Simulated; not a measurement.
## Response of LaBi to small distortions

```xyz
2
Lattice="0.0000 3.7037 3.7037 3.7037 0.0000 3.7037 3.7037 3.7037 0.0000" Properties=species:S:1:pos:R:3 pbc="T T T"
La    0.0000    0.0000    0.0000
Bi    1.8518    1.8518    1.8518
```

Atom numbers follow the list: La1, Bi2.

The cell was built from the zincblende type and relaxed in the same program, and has space group F-43m; it needn't be a known or the stable phase.

No spin–orbit coupling, which matters for the heavy atoms here.

Level of theory: DFT, PBE, PAW with the program's default frozen-core files, scalar-relativistic.

Numerical set-up: a Γ-centred 10×10×10 k mesh, Fermi–Dirac smearing of 0.05 eV, cutoff 420 eV, no spin polarisation.


x, y and z are the Cartesian axes of the cell as listed; fractional coordinates follow a strain, and an engineering shear is twice the off-diagonal strain component.

Vzz stands for the principal value of largest size of the field-gradient tensor, whatever its axis.

No spin–orbit coupling: at heavy atoms the gradients can be off by tens of per cent for that reason.

Problem. One change gave: energy change +1.9 meV/atom; stress change (xx, yy, zz, yz, xz, xy) 0.61, 0.61, 0.62, 0.00, 0.00, 0.00 GPa, compression positive; Vzz in 10²¹ V/m²: La1 0 → -0.33 (η = 0.00), Bi2 0 → -0.23 (η = 0.00); gap on the k mesh 1.25 → 1.21 eV. Which change was it?
A. z strained by -3 % at fixed volume
B. x and y strained by -1 %, z held
C. atom 2 (Bi) moved by (0.0300, 0.0000, 0.0000) Å

Solution. B. For z strained by -3 % at fixed volume: energy change 0.0 meV/atom; stress change (xx, yy, zz, yz, xz, xy) -0.03, -0.03, -0.06, 0.00, 0.00, 0.00 GPa, compression positive; Vzz in 10²¹ V/m²: La1 0 → 1.51 (η = 0.00), Bi2 0 → 1.18 (η = 0.00); gap on the k mesh 1.25 → 1.19 eV. For atom 2 (Bi) moved by (0.0300, 0.0000, 0.0000) Å: energy change +0.9 meV/atom; stress change (xx, yy, zz, yz, xz, xy) 0.00, 0.01, 0.01, -0.32, 0.00, 0.00 GPa, compression positive; change of the force on Bi2 (-0.114, 0.000, 0.000) eV/Å; Vzz in 10²¹ V/m²: La1 0 → -0.73 (η = 0.98), Bi2 0 → -1.91 (η = 0.95); gap on the k mesh 1.25 → 1.25 eV.

Problem. What force constant does this one finite step give for Bi2 along its displacement (all its periodic images move with it)?

Solution. k = −ΔF·u/|u|² = 3.79 eV/Å², so the force pulls the atom back.

Timing: 4 timed runs behind this (inputs of 2 atoms) took 19 to 26 s of wall time each, on one thread (processor not recorded). Launch command of the longest: `dft run input.yaml --threads 1 --pin off --max-ram 2048MiB --backend cpu --events-out ev --progress --plain --runs-dir out`. The program was a development build.
